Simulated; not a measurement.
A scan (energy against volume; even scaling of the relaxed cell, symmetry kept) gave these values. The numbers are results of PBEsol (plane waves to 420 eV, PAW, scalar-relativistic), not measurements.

- Bulk modulus B₀ (third-order Birch-Murnaghan fit): 103 GPa
- Pressure derivative B₀′ (fit): 5.1
- Equilibrium volume of the fit: 17.37 Å³/atom

Of these crystals, all scanned alike, which one is it?
(A) ZrC (rock salt)
(B) Ga(MoS₂)₄ (space group F-43m)
(C) NaH (rock salt)
(D) MgTe (zinc blende)

B, Ga(MoS₂)₄ (space group F-43m). The others have, for the bulk modulus: ZrC 236 GPa, NaH 24.0 GPa, MgTe 36.2 GPa

All were relaxed with their symmetry unable to fall. Ga(MoS2)4 is run without spin polarisation. Spin-orbit coupling is left out. The relaxation of Ga(MoS2)4 began in R3m and ended in this group. This structure of MgTe comes from the Materials Project and wasn't matched to a measured cell, so whether it has been observed is unchecked; the measured ambient cells at hand have space group No. 186. ZrC is run without spin polarisation.

(A scan under strain: stresses follow from slopes of the energy per volume, elastic moduli from its curvatures.)
